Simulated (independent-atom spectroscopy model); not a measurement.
## X-ray reflectivity of SiC / NiO / TaN / NbN / MgO

Calculated: specular X-ray reflectivity by Parratt recursion with Névot-Croce roughness and Henke factors; no beam divergence or background; θ is the grazing angle of incidence, not 2θ. Photon energy 10000 eV; layers from the top.

```tsv
layer	density (g/cm³)	thickness (nm)	roughness of its top (nm)
SiC	2.92	6.82	0.8
NiO	5.96	21.1	0.36
TaN	13.73	4.43	0.35
NbN	8.37	5.4	0.47
MgO	3.58	substrate	0.18
```

(θ (°), log₁₀ R): (0.070, -0.01), (0.090, -0.01), (0.110, -0.01), (0.130, -0.01), (0.150, -0.02), (0.170, -0.02), (0.190, -0.03), (0.210, -0.04), (0.230, -0.07), (0.250, -0.13), (0.270, -0.28), (0.290, -0.92), (0.310, -1.42), (0.330, -0.91), (0.350, -1.02), (0.370, -1.24), (0.390, -1.71), (0.410, -1.93), (0.430, -1.64), (0.450, -1.61), (0.470, -1.71), (0.490, -1.92), (0.510, -2.48), (0.530, -3.27), (0.550, -2.05), (0.570, -1.72), (0.590, -1.72), (0.610, -2.00), (0.630, -2.60), (0.650, -2.63), (0.670, -2.25), (0.690, -2.20), (0.710, -2.40), (0.730, -2.87), (0.750, -3.62), (0.770, -3.93), (0.790, -3.91), (0.810, -4.21), (0.830, -4.66), (0.850, -4.81), (0.870, -3.89), (0.890, -3.34), (0.910, -3.10), (0.930, -3.11), (0.950, -3.39), (0.970, -4.11), (0.990, -3.95), (1.010, -3.44), (1.030, -3.33), (1.050, -3.49), (1.070, -3.87), (1.090, -4.15), (1.110, -4.09), (1.130, -4.28), (1.150, -5.49), (1.170, -4.38), (1.190, -3.73), (1.210, -3.49), (1.230, -3.45), (1.250, -3.55)

The reflectivity stays below one half from 0.29° on. Away from its ends the grid shows 8 minima deeper than 0.02 in log₁₀ R, and log₁₀ R is -3.5 at 1.25°.
